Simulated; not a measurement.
TaSe2:
```
TaSe2
1.0
    3.47073     0.00000     0.00000
   -1.73537     3.00574     0.00000
    0.00000     0.00000    14.37213
Ta Se
2 4
Direct
  0.33333   0.66667   0.25000
  0.66667   0.33333   0.75000
  0.33333   0.66667   0.86663
  0.66667   0.33333   0.13337
  0.66667   0.33333   0.36663
  0.33333   0.66667   0.63337
```

Relaxed with PBE. Special points in fractions of this cell's reciprocal vectors: Γ (0.000, 0.000, 0.000); M (0.500, 0.000, 0.000); K (0.333, 0.333, 0.000); A (0.000, 0.000, 0.500); L (0.500, 0.000, 0.500); H (0.333, 0.333, 0.500).

### Question
List the band energies nearest the Fermi level at these points for plane-wave PAW PBE.

### Answer
In eV from the Fermi level; about four levels below and three above (degenerate sets whole), none deeper than 8.9 eV; points with the same levels are listed once.

```tsv
k	below	above
Γ	-0.89 -0.89 -0.87 -0.87	0.45 1.02 3.17 3.17 3.17 3.17
M	-0.96 -0.90 -0.39 -0.30	3.09 3.10 3.37
K	-2.73 -2.73 -1.70 -1.70	0.63 0.71 2.11 2.11
A	-0.88 -0.88 -0.88 -0.88	0.82 0.82 3.17 3.17 3.17 3.17
L	-0.93 -0.93 -0.34 -0.34	3.09 3.09 3.42 3.42
H	-2.68 -2.68 -1.72 -1.72	0.67 0.67 2.11 2.11
```

Space group P6_3/mmc. The first step of the workflow began from a Materials Project structure, measured or hypothetical; the Crystallography Open Database files this formula in space group No. 194, but the cells were not matched. Its standing as an ambient phase is unchecked. Symmetry was held in the PBE relaxation; whether a distortion lowers the energy is not shown. The workflow began spin-polarised and lost its moments. A crystal of weakly bound layers computed without a dispersion correction: the cell and the soft elastic constants depend strongly on that. Spin–orbit coupling is left out wherever it is not named.

Potentials: the later of the program's two PAW sets.
